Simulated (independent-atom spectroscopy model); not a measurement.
**Data sheet for K₂SbF₅ from an independent-atom model**

Density 3.536 g/cm³ (from a cell in the Crystallography Open Database); formula mass 295 g/mol; mass fractions K 26.5 %, Sb 41.3 %, F 32.2 %.

**Photoelectron survey.** Simulated survey. Each area is atoms × Dirac-Hartree-Slater cross section × dipole angular factor (unpolarised light) × TPP-2M mean free path, with flat transmission and tabulated elemental binding energies, so there are no chemical shifts. The TPP-2M gap parameter is set to 0, which shortens the paths if the solid is an insulator. At this photon energy non-dipole terms are ignored and TPP-2M is extrapolated. Listed are full shells bound by more than 14 eV, with kinetic energy above 150 eV and area above 1 % of the strongest (a doublet is listed only if both partners pass the cuts on binding and kinetic energy, and then whole if its stronger partner passes 1 %); Auger lines and the 2s levels of N, O and F are left out, and shallow levels are bands in real solids.

Conditions: photon energy 9251.7 eV, 45° between source and analyser.

```
binding energy (eV)  assignment  relative intensity
               32.1    Sb 4d5/2                 1.0
               33.3    Sb 4d3/2                0.73
               34.8        K 3s                 1.1
               95.6       Sb 4p                 7.6
              153.2       Sb 4s                 4.0
              294.6     K 2p3/2                 2.2
              297.3     K 2p1/2                 1.2
              378.6        K 2s                 9.0
              528.2    Sb 3d5/2                 6.5
              537.5    Sb 3d3/2                 4.7
              685.4        F 1s                16.0
              766.4    Sb 3p3/2                24.5
              812.7    Sb 3p1/2                14.3
              940.0       Sb 3s                17.5
             3608.4        K 1s                88.4
             4132.0    Sb 2p3/2               100.0
             4380.0    Sb 2p1/2                56.8
             4698.0       Sb 2s                51.8
```

**X-ray fluorescence.** Simulated primary fluorescence of a thick homogeneous sample (Sherman equation, xraylib cascade cross sections); no secondary enhancement or detector response. Only a fixed set of main lines is modelled (Kα, Kβ; from Sc Lℓ, Lη, Lα, Lβ1-4,6,15, Lγ1-3; from Gd Mα and Mβ, which are rough), and Siegbahn partners within 80 eV are merged at their weighted mean. Lines under 1 keV or 0.3 % are left out.

Conditions: 30 keV photons, incidence 90°, take-off 30° from the surface.

| energy (keV) | assignment | relative intensity | depth (μm) |
| --- | --- | --- | --- |
| 3.188 | Sb Lℓ | 2.6 | 3.9 |
| 3.313 | K Kα1,2 | 100.0 | 4.3 |
| 3.437 | Sb Lη | 1.2 | 4.8 |
| 3.590 | K Kβ1,3 | 14.3 | 5.3 |
| 3.604 | Sb Lα1,2 | 95.4 | 5.4 |
| 3.844 | Sb Lβ1 | 27.3 | 3.0 |
| 3.915 | Sb Lβ3,4 | 30.4 | 3.2 |
| 3.980 | Sb Lβ6 | 0.46 | 3.3 |
| 4.101 | Sb Lβ2,15 | 8.0 | 3.6 |
| 4.349 | Sb Lγ1 | 2.9 | 2.5 |
| 4.600 | Sb Lγ2,3 | 4.7 | 2.4 |

The depth is the 1/e sampling depth of each line in this geometry.

**Electron-excited X-ray lines.** Simulated for a thin foil from relativistic binary-encounter-Bethe cross sections with tabulated yields, Coster-Kronig feeding and branching; no absorption or detector response. Only a fixed set of main lines is modelled (Kα, Kβ; from Sc Lℓ, Lη, Lα, Lβ1-4,6,15, Lγ1-3; from Gd Mα and Mβ, which are rough), and Siegbahn partners within 80 eV are merged at their weighted mean. Lines under 0.5 % are left out.

Conditions: 200 keV beam, spectrum up to 20 keV.

| energy (keV) | assignment | relative intensity |
| --- | --- | --- |
| 0.677 | F Kα1,2 | 100.0 |
| 3.188 | Sb Lℓ | 1.4 |
| 3.313 | K Kα1,2 | 68.4 |
| 3.590 | K Kβ1,3 | 7.9 |
| 3.604 | Sb Lα1,2 | 36.7 |
| 3.844 | Sb Lβ1 | 16.0 |
| 3.915 | Sb Lβ3,4 | 6.1 |
| 4.101 | Sb Lβ2,15 | 4.6 |
| 4.349 | Sb Lγ1 | 2.1 |
| 4.600 | Sb Lγ2,3 | 1.2 |

**Core-loss edges.** Calculated core-loss signals from Born partial cross sections, each subshell integrated from its own tabulated edge; fine structure, white lines and giant resonances are missing. Listed are K, p, d and f edges from 35 to 3200 eV; where a pair is split by more than 0.35 of the window only the lower edge is given, and overlap of windows is ignored.

Conditions: 200 keV beam, collection semi-angle 50 mrad, window 100 eV.

| edge (eV) | assignment | relative intensity | cross section (b) |
| --- | --- | --- | --- |
| 96 | Sb N2,3 | 67.5 | 32600 |
| 295 | K L2,3 | 100.0 | 24100 |
| 528 | Sb M4,5 | 28.6 | 13800 |
| 685 | F K | 13.2 | 1280 |
| 766 | Sb M3 | 2.5 | 1220 |
